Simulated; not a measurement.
How much do the gradients of Bi₂Te₂Pb₅S₆ depend on the method?

Cell: a COD entry (perhaps calculated rather than measured) whose atoms were relaxed with PBE, the cell held.

Space group P-3m1 (No. 164); a = 4.2428, c = 27.3112 Å, γ = 120.00°.

```csv
site,Wyckoff,site symmetry,x,y,z
Bi,2c,3m.,0.0000,0.0000,0.1219
Te,2d,3m.,0.3333,0.6667,0.9441
Pb5,2d,3m.,0.3333,0.6667,0.7513
Pb7,2d,3m.,0.3333,0.6667,0.3744
Pb9,1b,-3m.,0.0000,0.0000,0.5000
S10,2d,3m.,0.3333,0.6667,0.1863
S12,2c,3m.,0.0000,0.0000,0.3117
S14,2d,3m.,0.3333,0.6667,0.5628
```

One atom of each set is listed.

First run. Level of theory: DFT, PBE, plane waves and PAW, scalar-relativistic, 420 eV cutoff, Γ-centred 8×8×1 k-points, Fermi–Dirac smearing 0.02 eV.

```
site  V_zz (10²¹ V/m²)     η
  Bi             -0.54  0.00
  Te              1.63  0.00
 Pb5              0.34  0.00
 Pb7              0.23  0.00
 Pb9              0.22  0.00
 S10              0.31  0.00
 S12             -0.15  0.00
 S14             -0.17  0.00
```

Second run. The same atoms and settings, except that the functional is r2SCAN and the cutoff is 500 eV.

Task: Given the first result, estimate the second.

Result: 

| site | V_zz | η | change of V_zz |
| --- | --- | --- | --- |
| Bi | -0.40 | 0.00 | +0.14 |
| Te | 0.98 | 0.00 | -0.65 |
| Pb5 | 0.35 | 0.00 | +0.01 |
| Pb7 | 0.25 | 0.00 | +0.02 |
| Pb9 | 0.23 | 0.00 | +0.01 |
| S10 | 0.23 | 0.00 | -0.08 |
| S12 | -0.17 | 0.00 | -0.02 |
| S14 | -0.18 | 0.00 | -0.01 |

The largest change of V_zz is on Te, from 1.63 to 0.98. In per cent, |V_zz| changes by -26 on Bi, -40 on Te (all sites that start above 0.5).

Spin–orbit coupling is left out, which by the program's warning shifts gradients at and beside heavy atoms such as Bi and Pb by some per cent, and by up to a factor of two.
For the first run: With a gap of 0.8 eV on this mesh, small gradients can still move by 0.1 × 10²¹ V/m² or more as the k-mesh gets denser.
For the second run: With a gap of 1.0 eV on this mesh, small gradients can still move by 0.1 × 10²¹ V/m² or more as the k-mesh gets denser.

Of two timed runs behind this (inputs of 15 atoms), the shorter took 2.9 min of wall time and the longer 3 min, on one thread of Arm Neoverse N1. Launch command: `dft run input.yaml --threads 1 --pin off --max-ram 3072MiB --backend cpu --events-out ev --progress --plain --runs-dir out`. The hosts were shared with other jobs. The program was a development build.
